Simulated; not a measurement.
**Which starts lead to the lowest Si6B cell?**

Method: DFT PBE, scalar-relativistic, plane waves, PAW. The screen uses 420 eV, coarse Γ-centred meshes (up to 0.6 Å⁻¹ on the start cell), Gaussian smearing of 0.2 eV, tolerances of 0.08 eV/Å and 0.8 GPa and 16 steps at most, with the symmetry of each start kept. No spin polarisation. Energies are free energies per atom, good to about 0.1 eV/atom between metallic cells, end volumes are rough, and groups of ends are read at 0.1 Å.

The candidates are structure types from databases with the species swapped, cells proposed by chemical analogy and random cells on Wyckoff sites, with guessed sizes.

```tsv
#	made from	sites	V start (Å³/atom)
1	random sites (P-1)	Si 1b, 2i, 1a, 1g, 1f; B 1e	15.1
2	random sites (Immm)	Si 8k, 2c, 2a; B 2d	13.9
3	random sites (F-43m)	Si 24f; B 4d	15.0
4	random sites (P6/mmm)	Si 3f, 2c, 1a; B 1b	13.9
5	random sites (I4/mmm)	Si 8j, 4e; B 2b	16.1
6	random sites (P6/mmm)	Si 2e, 3g, 1a; B 1b	15.8
7	random sites (R-3m)	Si 9e, 9d; B 3b	16.0
8	random sites (P4mm)	Si 4f, 2c; B 1b	14.1
9	LiC6 cell (P6/mmm)	Si 6k; B 1a	11.4
10	random sites (Fm-3m)	Si 24e; B 4a	16.9
11	random sites (P6/mmm)	Si 6j; B 1b	17.2
12	random sites (P-6)	Si 2h, 3j, 1c; B 1b	16.3
13	TcF6 cell (I4/mmm)	Si 8i, 4e; B 2a	18.8
14	random sites (Amm2)	Si 4c, 8f; B 2b	13.6
15	random sites (P3m1)	Si 1b, 1a, 3d, 1c; B 1b	16.9
16	random sites (Pm-3)	Si 6g; B 1a	14.9
17	proposed by analogy (R-3m)	Si 6c, 6c, 6c, 6c, 6c, 6c; B 6c	17.5
18	proposed by analogy (Cmcm)	Si 8f, 8f, 8f; B 4c	17.2
19	RuF6 cell (Im-3m)	Si 12e; B 2a	18.8
20	random sites (P4/mmm)	Si 4o, 1b, 1a; B 1d	15.1
21	random sites (P-6m2)	Si 6m; B 1a	15.4
22	random sites (Pm-3)	Si 6g; B 1b	14.0
23	random sites (P6/mmm)	Si 6l; B 1b	13.6
24	WCl6 cell (R-3)	Si 18f; B 3a	13.3
25	random sites (P4/mmm)	Si 2h, 1b, 2f, 1d; B 1c	17.1
26	proposed by analogy (P6/m)	Si 6j; B 1a	13.5
27	CeB6 cell (Pm-3m)	Si 6e; B 1b	13.0
28	EuB6 cell (Pm-3m)	Si 6f; B 1a	13.5
29	proposed by analogy (R-3)	Si 18f, 18f; B 6c	17.5
30	random sites (Fmmm)	Si 8h, 8c, 8g; B 4b	14.5
31	random sites (P-4m2)	Si 2g, 2f, 2e; B 1b	13.9
32	random sites (Pm-3m)	Si 3c, 3d; B 1a	16.5
33	random sites (P4/mmm)	Si 4m, 2f; B 1a	14.0
34	proposed by analogy (R-3)	Si 18f; B 3a	13.5
35	random sites (P-4)	Si 4h, 1c, 1a; B 1b	13.9
36	Zn6Mo cell (Fm-3m)	Si 24d; B 4a	14.8
```

Question: Rank the ends, and say which starts fall together.

Answer: The lowest end has space group R-3 (No. 148) and 17.9 Å³/atom; only candidate 29 reaches it. The lowest start before relaxing, candidate 29, is that one. 1 other end lies within 0.1 eV/atom of it, so the top isn't resolved yet.

| # | E start (eV/atom) | E end (eV/atom) | end group | V end (Å³/atom) | finished | same end as |
| --- | --- | --- | --- | --- | --- | --- |
| 29 | 0.22 | 0.00 | R-3 | 17.9 | yes | - |
| 17 | 0.25 | 0.08 | R-3m | 18.4 | yes | - |
| 35 | 1.81 | 0.29 | P-4 | 17.6 | yes | - |
| 18 | 0.69 | 0.30 | Cmcm | 18.7 | stopped early | - |
| 14 | 7.11 | 0.31 | Amm2 | 14.4 | stopped early | - |
| 24 | 1.07 | 0.34 | R-3 | 13.4 | yes | - |
| 26 | 0.48 | 0.42 | P6/m | 14.0 | yes | - |
| 1 | 1.75 | 0.42 | P-1 | 14.6 | stopped early | - |
| 15 | 3.11 | 0.53 | P3m1 | 16.4 | yes | - |
| 10 | 0.69 | 0.55 | Fm-3m | 17.1 | yes | - |
| 32 | 0.57 | 0.56 | Pm-3m | 15.7 | yes | - |
| 3 | 7.61 | 0.57 | Fm-3m | 13.9 | yes | - |
| 7 | 0.65 | 0.57 | Fm-3m | 13.9 | yes | 3 |
| 36 | 0.58 | 0.57 | Fm-3m | 13.8 | yes | 3 |
| 11 | 5.13 | 0.59 | P6/mmm | 16.8 | stopped early | - |
| 2 | 0.82 | 0.60 | Immm | 14.3 | yes | - |
| 34 | 0.66 | 0.63 | R-3 | 13.0 | yes | - |
| 21 | 4.76 | 0.64 | P6/mmm | 17.2 | yes | 11 |
| 31 | 2.70 | 0.66 | P4/mmm | 18.3 | yes | - |
| 8 | 2.72 | 0.66 | P4/mmm | 24.2 | yes | - |
| 33 | 2.20 | 0.66 | P4/mmm | 21.0 | stopped early | - |
| 23 | 5.43 | 0.68 | P6/mmm | 15.2 | stopped early | - |
| 9 | 10.47 | 0.72 | P6/mmm | 17.1 | stopped early | - |
| 30 | 4.89 | 0.74 | Fmmm | 18.3 | yes | - |
| 22 | 0.79 | 0.76 | Pm-3 | 14.5 | yes | - |
| 16 | 1.31 | 0.76 | Pm-3 | 14.5 | yes | 22 |
| 13 | 1.14 | 0.95 | Im-3m | 18.6 | yes | - |
| 19 | 1.13 | 0.95 | Im-3m | 18.5 | yes | 13 |
| 5 | 2.65 | 0.96 | Im-3m | 18.6 | stopped early | 13 |
| 25 | 2.45 | 0.97 | P4/mmm | 19.2 | yes | - |
| 6 | 2.83 | 1.15 | P6/mmm | 24.5 | yes | - |
| 20 | 5.19 | 1.21 | P4/mmm | 24.6 | yes | - |
| 12 | 7.51 | 1.28 | P-6m2 | 20.1 | yes | - |
| 4 | 9.40 | 1.37 | P6/mmm | 26.9 | yes | - |
| 27 | 5.28 | 1.44 | Pm-3m | 27.8 | yes | - |
| 28 | 4.83 | 1.44 | Pm-3m | 27.8 | yes | 27 |

Energies count from the lowest end; groups are read at 0.1 Å. Cells stopped early, at the step cap or the time limit, are upper bounds. Ends are matched loosely, so a merged end can be a slightly distorted copy, and ends listed apart can be strained forms of one structure.

The runs shown took about 8.0 CPU minutes on AMD EPYC 9R45 96-Core Processor (Zen 5), a shared host. Some types were kept out of the candidates beforehand, so the set may lack a known form.
